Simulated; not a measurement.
Mn₃GeN (anti-perovskite), relaxed with PBEsol (plane waves, PAW): a = b = c = 3.7167 Å, α = β = γ = 90.00°.

| Property | Result |
|---|---|
| ΔH_f (eV/atom) | -0.29 |
| B₀ by P(V) fit (GPa) | 262 |
| spin order, net moment (μB/atom) | ferromagnetic; net 0.42 |

**Question.** The same phase is relaxed and computed with PBE in the same code. What are the cell and these values now?

**Answer.** a = b = c = 3.765 Å, α = β = γ = 90.00°.

- ΔH_f (eV/atom) = -0.18
- B₀ by P(V) fit (GPa) = 226
- spin order, net moment (μB/atom) = ferromagnetic; net 0.48

Both runs are in a ferromagnetic state with small moments on Mn (0.77 μB with PBEsol, 0.90 μB with PBE). Real Mn₃GeN orders antiferromagnetically, so the cell, bulk modulus and formation energy here belong to this ferromagnetic state and not to the material's ground state. Typed or built starts, not in the databases checked: Mn3GeN, anti-perovskite. All cells were relaxed under the symmetry of their starts (and spin orders); stability against distortions was not tested throughout. Spin–orbit coupling is left out wherever it is not named.

Potentials: the earlier of the program's two PAW sets. The files were generated under PBE; for other functionals the program regenerates the frozen cores, and for LDA and PBEsol the local potential too.

The program is a plane-wave DFT code.

Formation energies count from the lowest solids of the elements computed at the same level, not from gases.
